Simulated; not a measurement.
KNbO3 (cubic perovskite, space group No. 221) under volume change, PBEsol (plane waves, PAW), scaled uniformly.

```csv
V (Å³/atom),E − E(relaxed) (meV/atom),P (GPa)
11.531,(withheld),(withheld)
11.911,30.3,13.52
12.291,(withheld),(withheld)
12.671,0.0,-0.01
13.051,6.5,-5.27
13.431,24.4,-9.73
13.811,52.1,-13.51
```

Q: What belongs in the gaps?

A: 
- 12.291, E − E(relaxed) (meV/atom): 7.2
- 12.291, P (GPa): 6.20
- 11.531, E − E(relaxed) (meV/atom): 72.5
- 11.531, P (GPa): 22.15

Q: What does a third-order Birch–Murnaghan fit give for V₀, B₀ and B′?

A: V₀ = 12.67 Å³/atom, B₀ = 190 GPa, B′ = 4.5.

Space group Pm-3m (cubic perovskite). This is a known high-temperature phase of the composition, computed here at zero pressure and temperature. The cell was relaxed with PBEsol under the symmetry of its start; its stability against distortions is not shown here. The run is not spin-polarised. Spin–orbit coupling is left out wherever it is not named.

Potentials: the later of the program's two PAW sets.
